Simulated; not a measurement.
A plane-wave DFT run (scalar-relativistic PAW potentials unless the input names others): input and command.

```yaml
crystal:
  lattice:
    - [10.8286403092, 0.0, 0.0]
    - [-5.4143201546, 9.3778775963, 0.0]
    - [0.0, 0.0, 3.2160653556]
  atoms:
    - { symbol: Te, position: [0.7826464377, 0.5652928754, 0.25] }
    - { symbol: Te, position: [0.2173535623, 0.7826464377, 0.75] }
    - { symbol: Te, position: [0.4347071246, 0.2173535623, 0.25] }
    - { symbol: Te, position: [0.2173535623, 0.4347071246, 0.75] }
    - { symbol: Te, position: [0.7826464377, 0.2173535623, 0.25] }
    - { symbol: Te, position: [0.5652928754, 0.7826464377, 0.75] }
    - { symbol: Mo, position: [0.3333333333, 0.6666666667, 0.25] }
    - { symbol: Mo, position: [0.6666666667, 0.3333333333, 0.75] }
basis:
  ecutwfc: 420
kpoints:
  mp_grid: { grid: [6, 6, 12] }
hamiltonian:
  xc: pbe
scf:
  occupations: { method: fixed }
  max_iter: 50
output:
  forces: true
  eigenvalues: true
  stress: true
```

```bash
dft run input.yaml --threads 1 --pin off --max-ram 2560MiB --backend cpu --events-out ev --progress --plain --runs-dir out
```

Abridged log:
```
Basis set: ecut = 420 eV, 6407 PW (Γ), exchange–correlation on 150×150×48 points (8 copies of the dense FFT grid, shifted against one another)
Bands: 75, of which v1, the nominal top of the filled ones, is band 62 counted from 1 (61 counted from 0)
Symmetry: 24 space group operations
k-points: 49 of 432
SCF iter   1: F=—  HF=-51791.798631 eV  |F-HF|=—  |Δ(HF+E_count)|=         —  Δρ=1.02e-2  dr2=1.22e0  ethr=1.77e-3  ⟨swp⟩=5.2  Hψ=11338  notcnv=0  defer=494
SCF iter   2: F=—  HF=-51791.886503 eV  |F-HF|=—  |Δ(HF+E_count)|=   8.79e-2  Δρ=1.46e-2  dr2=1.92e0  ethr=9.81e-4  ⟨swp⟩=2.9  Hψ=4939  notcnv=0  defer=526
SCF iter   3: F=—  HF=-51791.725215 eV  |F-HF|=—  |Δ(HF+E_count)|=   1.61e-1  Δρ=4.72e-3  dr2=1.27e-1  ethr=9.81e-4  ⟨swp⟩=2.0  Hψ=4025  notcnv=0  defer=514
SCF iter   4: F=—  HF=-51791.716093 eV  |F-HF|=—  |Δ(HF+E_count)|=   9.12e-3  Δρ=6.85e-4  dr2=4.65e-3  ethr=1.02e-4  ⟨swp⟩=2.4  Hψ=4206  notcnv=0  defer=533
SCF iter   5: F=—  HF=-51791.716296 eV  |F-HF|=—  |Δ(HF+E_count)|=   2.03e-4  Δρ=2.11e-4  dr2=4.18e-4  ethr=3.75e-6  ⟨swp⟩=2.0  Hψ=4536  notcnv=0  defer=535
SCF iter   6: F=—  HF=-51791.716485 eV  |F-HF|=—  |Δ(HF+E_count)|=   1.90e-4  Δρ=1.08e-4  dr2=8.41e-5  ethr=3.37e-7  ⟨swp⟩=2.0  Hψ=4522  notcnv=0  defer=419
SCF iter   7: F=—  HF=-51791.716670 eV  |F-HF|=—  |Δ(HF+E_count)|=   1.85e-4  Δρ=2.94e-5  dr2=8.86e-6  ethr=6.78e-8  ⟨swp⟩=2.0  Hψ=3791  notcnv=0  defer=336
SCF iter   8: F=—  HF=-51791.716672 eV  |F-HF|=—  |Δ(HF+E_count)|=   2.00e-6  Δρ=1.21e-5  dr2=1.82e-6  ethr=7.15e-9  ⟨swp⟩=3.0  Hψ=6166  notcnv=0  defer=336
SCF iter   9: F=—  HF=-51791.716672 eV  |F-HF|=—  |Δ(HF+E_count)|=   1.92e-8  Δρ=4.65e-6  dr2=2.57e-7  ethr=1.47e-9  ⟨swp⟩=2.0  Hψ=3885  notcnv=0  defer=336
SCF iter  10: F=-51791.716672 eV  HF=-51791.716672 eV  |F-HF|=1.46e-10  |Δ(HF+E_count)|=   1.09e-8  Δρ=6.23e-7  dr2=3.11e-9  ethr=8.06e-11  ⟨swp⟩=14.9  Hψ=19267  notcnv=0
SCF 1 converged in 10 iterations: F = -51791.716672 eV  dr2 = 3.11e-9
SCF converged after 10 iterations
Free energy (F): -51791.716672 eV
Harris-Foulkes:  -51791.716672 eV  (|F-HF|=1.46e-10)
Internal energy: -51791.716672 eV  (E = F + TS)
E sigma→0 (E₀):  -51791.716672 eV
Fermi energy:    6.305928 eV
--- Forces (eV/Å), atoms counted from 1 ---
  atom   1  Te     0.00000000     0.03833665     0.00000000
  atom   2  Te    -0.03320052     0.01916833     0.00000000
  atom   3  Te    -0.03320052    -0.01916833     0.00000000
  atom   4  Te     0.00000000    -0.03833665     0.00000000
  atom   5  Te     0.03320052    -0.01916833     0.00000000
  atom   6  Te     0.03320052     0.01916833     0.00000000
  atom   7  Mo     0.00000000     0.00000000     0.00000000
  atom   8  Mo     0.00000000     0.00000000     0.00000000
--- Stress (GPa, compression-positive) ---
        0.056232       0.000000       0.000000
        0.000000       0.056232       0.000000
        0.000000       0.000000       0.097743
  P = ⅓ Tr σ = 0.0701 GPa (0.701 kbar)
```

Problem. What should be changed?

Solution. The fault is fixed occupations on a metal: they fill the same number of bands at every k-point, while the true filling differs from point to point (scf.occupations: {"method": "gaussian", "width": 0.1} → {"method": "fixed"}, the first being the value of the sound run). Setting it back cures it. The log, from which this was withheld above, says: «WARN: a fill by count may have filled part of one level: at k-index 6 the highest filled band, 5.946407 eV, and the lowest empty band, 5.946407 eV, stand 1.776e-15 eV apart, within the solve's uncertainty, 3.162e-4 eV. If they are one level, whatever splits it, however little, can move the result. A smearing (`scf.occupations.method` with a `width`) well over the split that the run's distortions make …» The run converged all the same, with an energy at zero smearing 7.40 meV/atom above the reference's, pressure 0.07 GPa, largest force 0.038 eV/Å, no gap on the mesh, so convergence alone doesn't show that an input is right. A reference run on usual settings, whose relaxation ended at this geometry, converged, and the end of its own relaxation has pressure 0.00 GPa, largest force 0.000 eV/Å, no gap on the mesh.

Time: 110 s on 1 thread of Arm Neoverse V1, on a shared host, peak memory 1 GiB.